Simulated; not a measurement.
## Calculated with an electronic-structure code: Cs₂TlBiSe₆, settings compared

Launch command:

```bash
dft run input.yaml --threads 1 --pin off --max-ram 2560MiB --backend cpu --events-out ev --progress --plain --runs-dir out
```

The input file (plane waves):

```yaml
crystal:
  lattice:
    - [0.0, 5.531965, 5.531965]
    - [5.531965, 0.0, 5.531965]
    - [5.531965, 5.531965, 0.0]
  atoms:
    - { symbol: Tl, position: [0.5, 0.5, 0.5] }
    - { symbol: Cs, position: [0.25, 0.25, 0.25] }
    - { symbol: Cs, position: [0.75, 0.75, 0.75] }
    - { symbol: Se, position: [0.77, 0.23, 0.23] }
    - { symbol: Se, position: [0.23, 0.77, 0.23] }
    - { symbol: Se, position: [0.23, 0.77, 0.77] }
    - { symbol: Se, position: [0.77, 0.23, 0.77] }
    - { symbol: Se, position: [0.23, 0.23, 0.77] }
    - { symbol: Se, position: [0.77, 0.77, 0.23] }
    - { symbol: Bi, position: [0.0, 0.0, 0.0] }
  symmetry: { tolerance: 0.0003 }
kpoints:
  mp_grid: { grid: [3, 3, 3], shift: [0, 0, 0] }
magnetization:
  spin_polarized: false
scf:
  occupations: { method: fermi_dirac }
hamiltonian:
  pseudopotentials: { kind: paw }
  xc: r2scan
basis:
  ecutwfc: 500
output:
  forces: true
  stress: true
  eigenvalues: true
  write_density: true
  write_potential: true
  elf: true
  volumetric_format: npy
```

Origin of the cell: a known structure type with other elements, at an estimated volume, so it need not be a known compound.

The smearing width isn't typed, so it takes its default of 0.1 eV.

Output of this run (shortened):

```
Pseudopotentials: kind: paw
Pseudopotential: Tl, paw, valence charge 13, recommended cutoff 500 eV (meta_gga), Tl.paw
Pseudopotential: Cs, paw, valence charge 9, recommended cutoff 500 eV (meta_gga), Cs.paw
Pseudopotential: Se, paw, valence charge 16, recommended cutoff 500 eV (meta_gga), Se.paw
Pseudopotential: Bi, paw, valence charge 15, recommended cutoff 500 eV (meta_gga), Bi.paw
Functional definition: r2SCAN
  exchange = r2scan_x(k0 = k0, k1 = k1, a1 = a1)
  correlation = r2scan_c
Crystal: 10 atoms, lattice volume = 338.585 Å³
Basis set: ecut = 500 eV, 8609 PW (Γ), exchange–correlation on 240×240×240 points (64 copies of the dense FFT grid, shifted against one another)
Bands: 86, of which v1, the nominal top of the filled ones, is band 71 counted from 1 (70 counted from 0)
[… 15 lines left out …]
Initial density: superposition of atomic densities (neutral atoms: chi_scale 0, normalization atom), corrected by the library's trained network
Functional: x = r2scan, c = r2scan; τ floored in thin density (d = 2e-4 eV/Å³)
SCF iter   1: F=—  HF=-68112.111910 eV  Δρ=4.17e-3  dr2=5.63e-2  dr2_τ=2.56e-2  defer=13
SCF iter   2: F=—  HF=-68112.175822 eV  Δρ=1.97e-3  dr2=1.51e-2  dr2_τ=1.74e-3  defer=26
SCF iter   3: F=—  HF=-68112.166157 eV  Δρ=4.91e-4  dr2=9.70e-4  dr2_τ=7.37e-5  defer=26
SCF iter   4: F=—  HF=-68112.166002 eV  Δρ=1.35e-4  dr2=6.39e-5  dr2_τ=4.57e-6  defer=26
SCF iter   5: F=—  HF=-68112.166189 eV  Δρ=3.36e-5  dr2=5.85e-6  dr2_τ=3.11e-7  defer=26
SCF iter   6: F=—  HF=-68112.166190 eV  Δρ=9.62e-6  dr2=4.10e-7  dr2_τ=4.40e-8  defer=26
SCF iter   7: F=-68112.166191 eV  HF=-68112.166191 eV  Δρ=3.16e-6  dr2=2.96e-8  dr2_τ=1.66e-9
SCF 1 converged in 7 iterations: F = -68112.166191 eV  dr2 = 2.96e-8
SCF converged after 7 iterations
Free energy (F): -68112.166191 eV
Harris-Foulkes:  -68112.166191 eV  (|F-HF|=2.90e-8)
Internal energy: -68111.878486 eV  (E = F + TS)
E sigma→0 (E₀):  -68112.022338 eV
Entropy (-TS):   -0.287705 eV (-28.771 meV/atom)
Fermi energy:    5.507456 eV
--- Per-component energies (eV) ---
  E_band       = -2825.964861
  E_kinetic    = 1638.722075
  E_local      = -21314.537569  (includes V_loc(G=0)·N_el)
  E_nonlocal   = -2628.613782
  E_hartree    = 10006.539831
  E_xc         = -1270.460800
  E_vxc        = -1217.845472  (∫ρ·V_xc dr)
  E_paw        = -42624.486187  (= ΣΔE_a)
  E_vpaw       = 615.972098  (= ΣTr[D̂ρ^β])
  E_aug_tail   = -0.001454  (compensation charges beyond the density's cutoff)
  E_vtau       = 67.270661  (kinetic-family band-sum trace: ∫τ·v_τ [+ j·A + Jᵃ·Aᵃ] dr)
  E_ewald      = -11910.467044
  E_core_change = -8.573555  (= ΣΔE_core)
  E_smearing   = -0.287705  (= −TS)
  Σ components = -68112.166191   (vs F -68112.166191, Δ=0.00e0)
--- Forces (eV/Å), atoms counted from 1 ---
  atom   1  Tl     0.000000    -0.000000    -0.000000
[… 4 lines left out …]
  atom   6  Se    -2.035400    -0.000000    -0.000000
  atom   7  Se     0.000000    -2.035400     0.000000
  atom   8  Se     0.000000    -0.000000     2.035400
  atom   9  Se    -0.000000     0.000000    -2.035400
  atom  10  Bi     0.000000    -0.000000     0.000000
  max |Σ_I F_I| component: 2.66e-15 eV/Å
--- Stress (GPa, compression-positive) ---
        3.484876       0.000000      -0.000000
        0.000000       3.484876       0.000000
       -0.000000      -0.000000       3.484876
  P = ⅓ Tr σ = 3.4849 GPa (34.849 kbar)
```

The same input was run again with these changes:

1. `scf.occupations.method` fermi_dirac → tetrahedron
2. `basis.ecutwfc` 500 → "500 eV"
3. `hamiltonian.xc` r2scan → lda
4. `hamiltonian.hubbard` default → { sites: [{ species: Tl, l: p, u_eff: 20.0 }] }; `scf.max_iter` default → 60

```json
{"run": "base", "end": "converged", "SCF iterations": "7", "P (GPa)": "3.48", "max force component (eV/Å)": "2.035", "moment (μB)": "–", "ΔE(σ→0) (meV/atom)": "0"}
{"run": "1", "end": "converged", "SCF iterations": "9", "P (GPa)": "3.34", "max force component (eV/Å)": "2.063", "moment (μB)": "–", "ΔE(σ→0) (meV/atom)": "-0.03"}
{"run": "2", "end": "converged", "SCF iterations": "7", "P (GPa)": "3.48", "max force component (eV/Å)": "2.035", "moment (μB)": "–", "ΔE(σ→0) (meV/atom)": "0.00"}
{"run": "3", "end": "converged", "SCF iterations": "7", "P (GPa)": "1.13", "max force component (eV/Å)": "1.838", "moment (μB)": "–", "ΔE(σ→0) (meV/atom)": "–"}
{"run": "4", "end": "converged", "SCF iterations": "11", "P (GPa)": "7.41", "max force component (eV/Å)": "0.625", "moment (μB)": "–", "ΔE(σ→0) (meV/atom)": "–"}
```

Energies are compared only where functional, datasets, charge and starting cell are the same.

Not properties of the system: run 4 (an enormous U).

Caveats of the base run: no spin-orbit coupling, though heavy elements are present; the k mesh is coarse if the cell is a metal.

Run 1: forces and stress under tetrahedra may miss the slope of the energy.

Time of the base run: 22 s on 1 thread of Intel(R) Xeon(R) Platinum 8488C (Sapphire Rapids) (shared host), peak memory 1.7 GiB, from the program's own first density.
